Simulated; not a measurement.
LiBeSb in space group P6_3mc (No. 186; Li on 2a, Be on 2b, Sb on 2b) is relaxed with PBE (plane waves, PAW). What lattice parameters of the conventional cell result?

a = 4.166 Å, c = 6.770 Å.

Give the free coordinates with the occupied sites.

In one choice of origin and axes:

| atom | site | symmetry | x | y | z |
|---|---|---|---|---|---|
| Li | 2a | 3m. | 0.0000 | 0.0000 | 0.1526 |
| Be | 2b | 3m. | 0.3333 | 0.6667 | 0.0072 |
| Sb | 2b | 3m. | 0.3333 | 0.6667 | 0.3902 |

Is it a metal or does it have a gap at this level?

A gap of 0.89 eV, indirect.

The workflow started from a Materials Project entry (that database holds measured and hypothetical structures alike); the Crystallography Open Database files this formula in space group No. 186, but the cells were not matched. Its standing as an ambient phase is unchecked. The PBE relaxation kept the symmetry of its start; whether a distortion lowers the energy is not shown. Scalar-relativistic: spin–orbit coupling is off unless named, which matters more the heavier the elements.

Potentials: the later of the program's two PAW sets.
